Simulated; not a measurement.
With DFT-PBEsol with PAW potentials, AlBN₂ in the chalcopyrite structure (I-42d) relaxes to a = 4.088 Å, c = 7.617 Å. Al has 4 nearest neighbours from 1.88 Å (tetrahedral); B has 4 nearest neighbours from 1.60 Å (tetrahedral). Its formation energy from the elements is -1.17 eV/atom, with no fitted shifts.

It is gapped at this level: 2.69 eV (direct). The valence maximum lies at Γ and the conduction minimum at Γ. HSE06 on the same cell gives 4.06 eV. The electron mass is 0.35, 0.35, 0.42 mₑ (principal values). The hole mass is 0.39, 0.88, 0.88 mₑ (principal values).

An equation-of-state fit gives a bulk modulus of 268 GPa. The relaxed-ion elastic constants in GPa are C11 = 487, C12 = 158, C13 = 210, C33 = 333, C44 = 256, C66 = 216. The elastic constants imply a Debye temperature near 1180 K. Perturbation theory gives ε∞ = 4.84 (xx = yy), 4.93 (zz). Letting the ions move raises it to ε0 = 8.85 (xx = yy), 10.5 (zz). Born charges are Al +2.68, B +2.09, N -2.38 e. Without the LO–TO term the highest mode at Γ lies at 869 cm⁻¹.

The start of the workflow was typed in or built on a structure type; neither database checked (COD, Materials Project) lists it. Whether it is the stable phase at ambient conditions was not checked. The cell was relaxed with PBEsol under the symmetry of its start; of distortions, only those at the zone centre were tested. The references are the lowest solids computed at this level, not always the standard phases (solids in place of the gases).

Potentials: the earlier of the program's two PAW sets. The files were generated under PBE; for other functionals the program regenerates the frozen cores, and for LDA and PBEsol the local potential too.
